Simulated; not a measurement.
# B6P: computed property card

B6P:
```
B6P
1.0
    2.98472     1.72323     3.92951
   -2.98472     1.72323     3.92951
    0.00000    -3.44646     3.92951
B P
12 2
Direct
  0.18382   0.71754   0.18382
  0.81618   0.28246   0.81618
  0.18382   0.18382   0.71754
  0.81618   0.81618   0.28246
  0.71754   0.18382   0.18382
  0.28246   0.81618   0.81618
  0.01324   0.32623   0.01324
  0.98676   0.67377   0.98676
  0.01324   0.01324   0.32623
  0.98676   0.98676   0.67377
  0.32623   0.01324   0.01324
  0.67377   0.98676   0.98676
  0.40505   0.40505   0.40505
  0.59495   0.59495   0.59495
```

Space group R-3m (No. 166); conventional cell a = b = 5.9694 Å, c = 11.7885 Å, α = β = 90.00°, γ = 120.00°.

Method: PBEsol (plane waves, PAW). The cell and atoms are relaxed at this level. Other levels are named where they apply.

Cell and energy:

```yaml
volume_per_atom: 8.66 Å³
density: 2.62 g/cm³
Formation energy from the elements (no fitted shifts): -0.29 eV/atom
```

Electronic structure:

```yaml
band_gap: 2.39 eV (smallest direct gap 2.42 eV)
valence_band_maximum: off the standard path, at k = (-0.010, -0.010, 0.245) in fractions of the reciprocal vectors
conduction_band_minimum: at L (3 equivalent valleys)
electron_effective_mass: 0.19, 0.55, 1.0 mₑ (principal values)
hole_effective_mass: 0.36, 0.75, 7.2 mₑ (principal values)
HSE06 gap on the PBEsol cell: 3.25 eV
```

Mechanics:

```yaml
Bulk modulus (Birch–Murnaghan fit): 204 GPa
Pressure derivative B′: 3.6
```

The first step of the workflow began from a Materials Project structure, measured or hypothetical; the Crystallography Open Database copy checked does not list it. Its standing as an ambient phase is unchecked. The cell was relaxed with PBEsol under the symmetry of its start; whether a distortion lowers the energy is not shown. The references are the lowest solids computed at this level, not always the standard phases.

Potentials: the earlier of the program's two PAW sets. The files were generated under PBE; for other functionals the program regenerates the frozen cores, and for LDA and PBEsol the local potential too.
